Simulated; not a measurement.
Sn:
```yaml
crystal:
  lattice:
    - [-3.99989, 3.99989, 2.31338]
    - [3.99989, -3.99989, 2.31338]
    - [3.99989, 3.99989, -2.31338]
  atoms:
    - { symbol: Sn, position: [0.17841, 0.17841, 0.35682] }
    - { symbol: Sn, position: [0.17841, 0.82159, 0.00000] }
    - { symbol: Sn, position: [0.82159, 0.17841, 0.00000] }
    - { symbol: Sn, position: [0.82159, 0.82159, 0.64318] }
```

Relaxed with PBEsol. Special points in fractions of this cell's reciprocal vectors: Γ (0.000, 0.000, 0.000); X (0.000, 0.000, 0.500); M (-0.500, 0.500, 0.500); Z (0.334, 0.334, -0.334); Z0 (-0.334, 0.666, 0.334); P (0.250, 0.250, 0.250); N (0.000, 0.500, 0.000).

Task: List the band energies nearest the Fermi level at these points for PBEsol (plane waves, PAW).

Result: In eV from the Fermi level; about four levels below and three above (degenerate sets whole), none deeper than 8.9 eV; points with the same levels are listed once.

```json
[
 {"k": "Γ", "below": "-2.66 -1.09 -1.09 -0.30", "above": "0.44 0.44 1.64"},
 {"k": "X", "below": "-2.07 -1.50 -1.37 -1.15", "above": "0.58 1.60 1.66"},
 {"k": "M", "below": "-8.04 -3.60 -2.30 -0.83", "above": "0.05 0.11 0.11"},
 {"k": "Z", "below": "-3.96 -2.91 -1.08 -1.08", "above": "2.24 2.28 3.67"},
 {"k": "P", "below": "-1.60 -1.60 -1.55 -0.21", "above": "1.25 1.25 2.58"},
 {"k": "N", "below": "-3.23 -2.63 -1.78 -1.12", "above": "0.93 1.41 3.00"}
]
```

Space group I4/mmm. This is a hypothetical form of tin, made by putting Sn on the sites of a known structure type, and not one of tin's known phases; it is computed here at zero pressure and temperature. The cell was relaxed with PBEsol under the symmetry of its start; its stability against distortions is not shown here. The volume moved by 38 % from the start of the relaxation. Spin–orbit coupling is left out wherever it is not named.

Potentials: the earlier of the program's two PAW sets. The files were generated under PBE; for other functionals the program regenerates the frozen cores, and for LDA and PBEsol the local potential too.
